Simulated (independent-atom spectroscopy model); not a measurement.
**Microprobe k-ratios of Al₅Rh₂**

Material: Al₅Rh₂, density 5.349 g/cm³ (from a DFT-relaxed cell). k-ratios are calculated against notional pure-element standards by Monte Carlo with 8000 tracks; absorption is included, secondary fluorescence is not, and H to Be give no line.

Input settings:

```yaml
task: "epma"
elements: ["Al", "Rh"]
counts: [5, 2]
density: 5.349   # g/cm^3
beam_energy: 10.0   # keV
take_off_angle: 52.5   # deg
```

Beam 10 keV at normal incidence, take-off angle 52.5°.

| line | mass share (%) | k-ratio | k / mass fraction | escaping fraction | mean depth (nm) |
| --- | --- | --- | --- | --- | --- |
| Al Kα | 39.6 | 0.393 | 0.99 | 0.84 | 170 |
| Rh Lα | 60.4 | 0.534 | 0.88 | 0.93 | 150 |

Run: 0.39 s of CPU time on 1 thread of Intel(R) Xeon(R) Processor @ 2.60GHz (shared host), peak memory 0.87 GiB. The time includes the standards where they had not yet been cached.
